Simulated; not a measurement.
I in its lowest state found on the top face of a (001) slab of BaAu$_{2}$ (P6/mmm (No. 191)), 4 planes, outer planes Ba (top) and Au (bottom); 1 a cell of 20.62 Å², its atoms last:

```yaml
crystal:
  lattice:
    - [4.87957, 0.00000, 0.00000]
    - [-2.43978, 4.22583, 0.00000]
    - [0.00000, 0.00000, 25.35378]
  atoms:
    - { symbol: Au, position: [0.33333, 0.66667, 0.33526] }
    - { symbol: Au, position: [0.66667, 0.33333, 0.33526] }
    - { symbol: Ba, position: [0.00000, 0.00000, 0.41879] }
    - { symbol: Au, position: [0.33333, 0.66667, 0.50465] }
    - { symbol: Au, position: [0.66667, 0.33333, 0.50701] }
    - { symbol: Ba, position: [0.00000, 0.00000, 0.58985] }
    - { symbol: I, position: [0.33333, 0.66667, 0.66799] }
```

These are results of an electronic-structure code, DFT PBE, scalar-relativistic, plane waves, PAW, not measurements. Cutoff 420 eV; k points 6×6×1 on the computed 7-atom cell (Γ-centred); Gaussian smearing, width 0.10 eV; no spin polarisation. The cell repeats along c with a dipole correction in the vacuum.

The clean top face has a work function of 2.28 eV. Adsorption changes the slab's dipole along +c by Δp = -0.2646 e·Å a cell (-1.27 D an adsorbate).

Q: What change of work function does the Helmholtz equation give?

A: A sheet of dipoles makes a step in an electron's potential energy of −e·Δp/(ε0·A), and e/ε0 = 180.95 eV·Å for Δp in e·Å: −180.95 × (-0.2646)/20.62 = +2.32 eV. This is the change of φ(top) − φ(bottom). If the bottom face is unmoved, φ(top) becomes 4.60 eV.

Q: How does that compare with the calculation?

A: φ(top) changes by +2.31 eV and φ(bottom) by -0.01 eV, so their difference changes by +2.32 eV. The bottom face hardly moves.

Q: What does the sign say about the electrons?

A: The change of dipole points into the surface (negative end outward), so the work function rises. Electrons gather on the vacuum side. Δp also holds the adsorbate's own dipole and the moves of the surface atoms, so it isn't a charge transfer alone.

Spin-orbit coupling is left out, which matters for the bands of heavy elements. Spin polarisation was left out, and a magnetic state may lie lower.

Wall time of the runs, where recorded: PBE cell relaxation (3 atoms), 77 s on one thread of AMD EPYC 7B13 (Zen 3); PBE relaxation (4 runs, 6 to 7 atoms), 98 s to 4.2 min each on one thread (processor not recorded); PBE single point, 6.2 min on one thread (processor not recorded). This isn't a like-for-like benchmark. Some hosts were shared with other jobs. The program was a development build.
